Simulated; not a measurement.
B2CO (chalcopyrite), relaxed with PBE (plane waves, PAW): a = b = 3.7245 Å, c = 7.5018 Å, α = β = γ = 90.00°.

| Quantity | Value |
|---|---|
| gap (eV) | 2.94 |
| ΔH_f (eV/atom) | -0.84 |
| B₀ by P(V) fit (GPa) | 279 |
| electron conductivity mass (mₑ) | 0.45 |

The same phase is relaxed and computed with r²SCAN in the same code. What are the cell and these values now?

a = b = 3.7065 Å, c = 7.4708 Å, α = β = γ = 90.00°.

- gap (eV) = 3.47
- ΔH_f (eV/atom) = -0.94
- B₀ by P(V) fit (GPa) = 296
- electron conductivity mass (mₑ) = 0.44

Typed or built starts, not in the databases checked: B2CO, chalcopyrite. All cells were relaxed under the symmetry of their starts (and spin orders); stability against distortions was not tested throughout.

Potentials: the earlier of the program's two PAW sets. The files were generated under PBE; for other functionals the program regenerates the frozen cores, and for LDA and PBEsol the local potential too.

The program is a plane-wave DFT code.

Formation energies count from the lowest solids of the elements computed at the same level, not from gases.
